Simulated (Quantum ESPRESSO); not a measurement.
Field gradients of LaVO₄ from PBE PAW (JTH datasets; density from pw.x of a modified build of Quantum ESPRESSO, gradients reconstructed from it by a script). The input of pw.x:

```
&CONTROL
  calculation = 'scf'
  prefix = 'x'
  pseudo_dir = './pseudo'
  outdir = './out'
  tprnfor = .true.
/
&SYSTEM
  ibrav = 0
  nat = 12
  ntyp = 3
  ecutwfc = 60
  ecutrho = 240
  occupations = 'fixed'
  nbnd = 52
/
&ELECTRONS
  conv_thr = 1e-11
/
ATOMIC_SPECIES
La 138.905 La.GGA_PBE-JTH.UPF
V 50.941 V.GGA_PBE-JTH.UPF
O 15.999 O.GGA_PBE-JTH.UPF
CELL_PARAMETERS angstrom
   -3.730975000000     3.730975000000     3.275935000000
    3.730975000000    -3.730975000000     3.275935000000
    3.730975000000     3.730975000000    -3.275935000000
ATOMIC_POSITIONS crystal
La     0.000000000000     0.000000000000     0.000000000000
La     0.750000000000     0.250000000000     0.500000000000
V      0.250000000000     0.750000000000     0.500000000000
V      0.500000000000     0.500000000000     0.000000000000
O      0.510400000000     0.332740000000     0.177660000000
O      0.082740000000     0.405080000000     0.322340000000
O      0.155080000000     0.332740000000     0.822340000000
O      0.082740000000     0.760400000000     0.677660000000
O      0.239600000000     0.917260000000     0.322340000000
O      0.667260000000     0.489600000000     0.822340000000
O      0.594920000000     0.917260000000     0.677660000000
O      0.667260000000     0.844920000000     0.177660000000
K_POINTS automatic
5 5 5 0 0 0
```
The cell comes from the Materials Project (a computed structure). It is LaVO4 in I4₁/amd; whether this form has been observed was not checked. Stability against distortions was not tested. The run has no spin polarisation.

Vzz is the sum of three terms, each taken along its main axis: the smooth valence density, the ions (nucleus and frozen core) with the augmentation charges of all other spheres, and the all-electron minus smooth density in the atom's own sphere. The split hangs on the datasets.  Cores are frozen. Against all-electron runs on small test molecules, this scheme's |Vzz| missed by −2 to +6 % on O. La, V had no test against all-electron runs. Spin–orbit coupling is left out, a limit on La.

| site | smooth valence density | ions and other spheres | own sphere | Vzz (a.u.) |
|---|---|---|---|---|
| La (atoms 1, 2) | -0.083 | 0.086 | ___ | ___ |
| V (atoms 3, 4) | -0.232 | 0.238 | ___ | ___ |
| O (atoms 5, 6, 7, 8, 9, 10, …) | -0.381 | 0.445 | ___ | ___ |

Question: Some entries are withheld; supply them.

Answer: 
- La (atoms 1, 2), own sphere: 0.140
- La (atoms 1, 2), Vzz (a.u.): 0.143
- V (atoms 3, 4), own sphere: -0.509
- V (atoms 3, 4), Vzz (a.u.): -0.503
- O (atoms 5, 6, 7, 8, 9, 10, …), own sphere: 0.113
- O (atoms 5, 6, 7, 8, 9, 10, …), Vzz (a.u.): 0.177
